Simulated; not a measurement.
Cohesion in the molecular crystal C4H6O2S4

Level of theory: DFT PBE+D3(BJ), scalar-relativistic, plane waves, PAW.

Plane waves to 420 eV, a k mesh through Γ of 4×4×2 on the computed 32-atom cell and Gaussian smearing (0.02 eV); no spin polarisation.

The relaxed primitive cell holds 2 C4H6O2S4 (symmetry kept; residual pressure 0.00 GPa). Each molecule is also computed alone in a box with 9 Å or more between images, first as cut from the crystal, then relaxed.

Space group P-1 (No. 2). a = 5.303 Å, b = 8.712 Å, c = 9.928 Å, α = 109.77°, β = 91.59°, γ = 101.96°
```csv
atom,site,symmetry,x,y,z
H,2i,1,0.8873,0.2675,0.0541
H,2i,1,0.8288,0.0887,0.8906
H,2i,1,0.6810,0.2615,0.9053
H,2i,1,0.1009,0.9227,0.6824
H,2i,1,0.4461,0.9616,0.6811
H,2i,1,0.3019,0.9559,0.8424
C,2i,1,0.8525,0.2247,0.9366
C,2i,1,0.0569,0.2397,0.6947
C,2i,1,0.5270,0.6741,0.7538
C,2i,1,0.2803,0.9039,0.7247
S,2i,1,0.1393,0.3308,0.8821
S,2i,1,0.2935,0.3002,0.5831
S,2i,1,0.5934,0.4702,0.7234
S,2i,1,0.2416,0.6790,0.6625
O,2i,1,0.8588,0.1375,0.6326
O,2i,1,0.6864,0.7943,0.8348
```

**Question.** What is the lattice energy?

**Answer.** -1.087 eV (-104.8 kJ/mol) a molecule against the relaxed free molecules, without zero-point or thermal terms. Free molecules keep the site symmetry that they have in the crystal, and one conformer stands for all of a formula. The molecules are strained by 0.017 eV each in the crystal, which takes 209.9 Å³ a molecule. The gap on the mesh is 3.36 eV in the crystal and 4.04 eV between the free molecule's highest filled and lowest empty level.

The start is a cell measured at 123 K (doi:10.1107/S1600536812024750), with 210.36 Å³ a molecule; a static calculation leaves out thermal expansion, so the difference isn't the functional's error alone.

Cost: 3 runs of about 17 core-minutes in all, on Arm Neoverse V1 (shared hosts).